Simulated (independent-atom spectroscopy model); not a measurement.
Calculated thin-foil intensities (RBEB ionisation, xraylib yields and rates) for an ideal detector. Only a fixed set of main lines is modelled (Kα, Kβ; from Sc Lℓ, Lη, Lα, Lβ1-4,6,15, Lγ1-3; from Gd Mα and Mβ, which are rough), and Siegbahn partners within 80 eV are merged at their weighted mean. Lines under 0.5 % are left out. Conditions: 80 keV beam, spectrum up to 10 keV.

Q: Every element of the compound shows at least one peak. Which elements are present, and in what ratio?

| energy (keV) | relative intensity |
| --- | --- |
| 0.811 | 1.0 |
| 0.930 | 16.7 |
| 0.949 | 4.3 |
| 1.022 | 0.84 |
| 1.037 | 4.9 |
| 1.068 | 1.9 |
| 1.188 | 100.0 |
| 1.219 | 42.2 |
| 1.239 | 20.1 |
| 1.272 | 7.8 |
| 1.291 | 5.5 |
| 5.546 | 1.1 |
| 6.269 | 26.7 |
| 6.940 | 2.2 |
| 6.977 | 11.7 |
| 7.097 | 3.2 |
| 7.367 | 4.5 |
| 8.041 | 13.0 |
| 8.105 | 2.0 |
| 8.413 | 1.3 |
| 8.905 | 1.7 |
| 9.876 | 66.3 |

In this model the signal per atom, relative to the largest, is 1.00 for the peak at 0.930, 0.998 for the peak at 1.188, 0.800 for the peak at 6.269.

A: Tb₂CuGe₆. Assignments: 0.811 Cu Lℓ, 0.930 Cu Lα1,2, 0.949 Cu Lβ1, 1.022 Cu Lβ3,4, 1.037 Ge Lℓ, 1.068 Ge Lη, 1.188 Ge Lα1,2, 1.219 Ge Lβ1, 1.239 Tb Mα1,2, 1.272 Tb Mβ, 1.291 Ge Lβ3,4, 5.546 Tb Lℓ, 6.269 Tb Lα1,2, 6.940 Tb Lβ4, 6.977 Tb Lβ1, 7.097 Tb Lβ3, 7.367 Tb Lβ2,15, 8.041 Cu Kα1,2, 8.105 Tb Lγ1, 8.413 Tb Lγ2,3, 8.905 Cu Kβ1,3, 9.876 Ge Kα1,2. Intensity over signal per atom gives Cu 16.7/1.00 ≈ 17, Ge 100.0/0.998 ≈ 100, Tb 26.7/0.800 ≈ 33, in the ratio 1 : 6 : 2.
